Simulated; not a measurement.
N:
```yaml
crystal:
  lattice:
    - [4.08757, 0.00000, 0.00000]
    - [0.00000, 4.08757, 0.00000]
    - [0.00000, 0.00000, 5.34009]
  atoms:
    - { symbol: N, position: [0.90472, 0.90472, 0.00000] }
    - { symbol: N, position: [0.09528, 0.09528, 0.00000] }
    - { symbol: N, position: [0.59528, 0.40472, 0.50000] }
    - { symbol: N, position: [0.40472, 0.59528, 0.50000] }
```

This is the PBE+D3(BJ)-relaxed structure.

Q: All from DFT-PBE+D3(BJ) with PAW potentials, unless another level is named. Estimate the band gap.

A: 6.98 eV (indirect).

Q: Predict the smallest direct gap on the standard path.

A: 7.17 eV.

Q: And the conduction-band minimum?

A: at Γ.

Q: Predict the valence-band maximum.

A: at A.

Space group P4_2/mnm. The workflow started from a Materials Project entry (that database holds measured and hypothetical structures alike); the Crystallography Open Database copy checked does not list it. It is not the usual solid phase (space group No. 205). The PBE+D3(BJ) relaxation kept the symmetry of its start; whether a distortion lowers the energy is not shown. The substance is a gas or liquid at ambient conditions.

Potentials: the earlier of the program's two PAW sets.
